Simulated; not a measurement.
## Bi2S3: Field gradients at the nuclei

The cell is a COD entry, its atoms then relaxed with PBE in this cell.

```
Bi S
1.0
    11.31600    0.00000    0.00000
     0.00000    3.97090    0.00000
     0.00000    0.00000   11.17800
Bi S
8 12
Direct
  0.48778 0.25000 0.32498
  0.01222 0.75000 0.82498
  0.98778 0.25000 0.17502
  0.51222 0.75000 0.67502
  0.33768 0.75000 0.03205
  0.16232 0.25000 0.53205
  0.83768 0.75000 0.46795
  0.66232 0.25000 0.96795
  0.28384 0.25000 0.19282
  0.21616 0.75000 0.69282
  0.78384 0.25000 0.30718
  0.71616 0.75000 0.80718
  0.54960 0.75000 0.12924
  0.95040 0.25000 0.62924
  0.04960 0.75000 0.37076
  0.45040 0.25000 0.87076
  0.37755 0.75000 0.44412
  0.12245 0.25000 0.94412
  0.87755 0.75000 0.05588
  0.62245 0.25000 0.55588
```

Atom numbers follow the list; atoms alike are taken as one site, whose name carries the number of the first.

Level of theory: DFT, PBE, plane waves and PAW, scalar-relativistic, 420 eV cutoff, Γ-centred 3×7×3 k-points, Fermi–Dirac smearing 0.02 eV.

C_Q = eQV_zz/h, which is 24.18 MHz for Q = 1 b and V_zz = 10²¹ V/m²; η = (V_xx − V_yy)/V_zz. Directions are in the Cartesian axes of the cell vectors above, for the atom listed; none is given where the gradient is under 0.02 or η is above 0.95.

| site | first atom | first shell | V_zz (10²¹ V/m²) | η | direction of V_zz (x, y, z) |
| --- | --- | --- | --- | --- | --- |
| Bi1 | 1 | 7 S at 2.70–3.36 Å | 7.18 | 0.89 | 0.08 0.00 1.00 |
| Bi5 | 5 | 7 S at 2.63–3.29 Å | -18.54 | 0.09 | 0.69 0.00 0.73 |
| S9 | 9 | 3 Bi at 2.74–2.75 Å | -2.52 | 0.33 | 0.90 0.00 -0.43 |
| S13 | 13 | 5 Bi at 2.63–3.04 Å | -4.12 | 0.96 | – |
| S17 | 17 | 5 Bi at 2.70–3.29 Å | -8.71 | 0.11 | 0.78 0.00 0.63 |

At S9 V_zz stands upright on the plane through its three neighbours (within 2°).

Spin–orbit coupling is left out, which by the program's warning shifts gradients at and beside heavy atoms such as Bi by some per cent, and by up to a factor of two. Where η is near 1 the sign of V_zz means little.

Run time: the run behind this (20 atoms in its input) took 4.5 min of wall time on 2 threads of Arm Neoverse N1, with a peak memory of 1.4 GiB. The command was `dft run input.yaml --threads 2 --pin off --max-ram 5120MiB --backend cpu --events-out ev --progress --plain --runs-dir out`. The host was shared with other jobs. The program was a development build.
